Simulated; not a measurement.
## Run, LaHg

Input file of the program:

```yaml
crystal:
  lattice:
    - [3.810353, 0.0, 0.0]
    - [0.0, 3.810353, 0.0]
    - [0.0, 0.0, 3.810353]
  atoms:
    - { symbol: Hg, position: [0.0, 0.0, 0.0] }
    - { symbol: La, position: [0.5, 0.5, 0.5] }
  symmetry: { tolerance: 0.0003 }
kpoints:
  mp_grid: { grid: [9, 9, 9], shift: [0, 0, 0] }
  band_path:
    path:
      - [0.0, 0.0, 0.0]
      - [0.0, 0.5, 0.0]
      - [0.5, 0.5, 0.0]
      - [0.0, 0.0, 0.0]
      - [0.5, 0.5, 0.5]
      - [0.0, 0.5, 0.0]
    npoints: 10
magnetization:
  spin_polarized: false
scf:
  occupations: { method: fermi_dirac }
  lower_state_search: "off"
  max_iter: 200
hamiltonian:
  pseudopotentials: { kind: paw }
  xc: r2scan
basis:
  ecutwfc: 500
  fft_grid_basis: typed
output:
  forces: true
  stress: true
  eigenvalues: true
  bader: true
  populations: true
  elf: true
  write_potential: true
  volumetric_format: npy
  dos:
    e_range: [-12, 8]
    de: 0.05
    projected: { site_lists: { Hg: [Hg], La: [La] } }
checkpoint:
  read: saved_state
```

The run starts from an earlier solution of this cell. 

Excerpt of what it printed:

```
SCF iter   1: F=-20093.6294 eV  Δρ=1.18e-3  dr2=5.77e-4  dr2_τ=6.44e-4
SCF iter   2: F=-20093.6297 eV  Δρ=8.14e-4  dr2=2.99e-4  dr2_τ=8.38e-6
SCF iter   3: F=-20093.6298 eV  Δρ=1.48e-4  dr2=8.71e-6  dr2_τ=2.26e-6
SCF iter   4: F=-20093.6298 eV  Δρ=5.78e-5  dr2=1.73e-6  dr2_τ=1.37e-7
SCF iter   5: F=-20093.6298 eV  Δρ=1.97e-5  dr2=3.53e-7  dr2_τ=1.27e-8
SCF iter   6: F=-20093.6298 eV  Δρ=8.17e-6  dr2=3.76e-8  dr2_τ=1.23e-8
Free energy (F): -20093.6298 eV
Harris-Foulkes:  -20093.6298 eV  (|F-HF|=9.35e-8)
Internal energy: -20093.5503 eV  (E = F + TS)
E sigma→0 (E₀):  -20093.5900 eV
Entropy (-TS):   -0.0795 eV (-39.731 meV/atom)
Fermi energy:    14.3976 eV
--- Stress (GPa, compression-positive) ---
        4.5549       0.0000       0.0000
        0.0000       4.5549       0.0000
        0.0000       0.0000       4.5549
  P = ⅓ Tr σ = 4.5549 GPa (45.549 kbar)
--- Löwdin populations: 2 sites ---
  site symbol       q [e]
     0     Hg     19.0831
     1     La     11.5715
  spilling = 0.0111 (of n_electrons = 31.0000)
```

Origin: a known structure type with other elements, at an estimated volume, so it need not be a known compound. Caveats: many states at the Fermi level without spin polarisation, so a magnetic state may lie lower; f levels without a U or exact exchange are poorly placed.

The run behind this (2 atoms in its input) took 16 s on one thread (processor not recorded). The program was a development build.
